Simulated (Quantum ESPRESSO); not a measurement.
# Electric field gradients in MgPb2WO6 (changed cell)

```
MgPb2WO6
1.0
    0.00000     4.00215     4.12343
    4.00215     0.00000     4.12343
    4.00215     4.00215     0.00000
Mg Pb W O
1 2 1 6
Cartesian
  4.00215   4.00215   4.12343
  6.00322   6.00322   6.18514
  2.00107   2.00107   2.06171
  0.00000   0.00000   0.00000
  4.00215   6.07476   4.12343
  4.00215   1.92953   4.12343
  1.92953   4.00215   4.12343
  6.07476   4.00215   4.12343
  4.00215   4.00215   6.28853
  4.00215   4.00215   1.95832
```
The cell was made here from a computed Materials Project entry: strained by +2 % along the cube axis and by -1 % across it, atoms relaxed (PBE without dispersion, pw.x of a modified build of Quantum ESPRESSO, symmetry kept). The parent is MgPb2WO6 in Fm-3m; whether this form has been observed was not checked. Stability against distortions was not tested. The run has no spin polarisation.

Convention: |Vzz| is the largest principal value, η_Q = (Vxx − Vyy)/Vzz, |C_Q| = |eQVzz/h|. Cores are frozen. Against all-electron runs on small test molecules, this scheme's |Vzz| missed by −2 to +6 % on O. Mg, Pb, W had no test against all-electron runs. Spin–orbit coupling is left out, a limit on Pb, W.

Quadrupole moments taken as inputs (sizes, barn, from the tables of PySCF and pymatgen): ²⁵Mg 0.199, ¹⁷O 0.0256.

Problem. What do the calculations give at each independent site (field gradients by a PBE PAW density (pw.x of Quantum ESPRESSO, JTH datasets) with the all-electron reconstruction of Petrilli and co-workers, 22.5 Ha, k-mesh 5×5×5 through Γ)?

Solution. 
| site | site symmetry | Vzz (10²¹ V/m²) | η_Q | ∣C_Q∣ (MHz) |
|---|---|---|---|---|
| Mg (atom 1) | 4/mmm | 1.11 | 0.00 | 5.35 (²⁵Mg) |
| Pb (atoms 2, 3) | -4m2 | 1.68 | 0.00 | – |
| W (atom 4) | 4/mmm | 8.91 | 0.00 | – |
| O1 (atoms 5, 6, 7, 8) | m2m | 0.90 | 0.66 | 0.56 (¹⁷O) |
| O2 (atoms 9, 10) | 4mm | under 0.2 | – | under 0.12 (¹⁷O) |
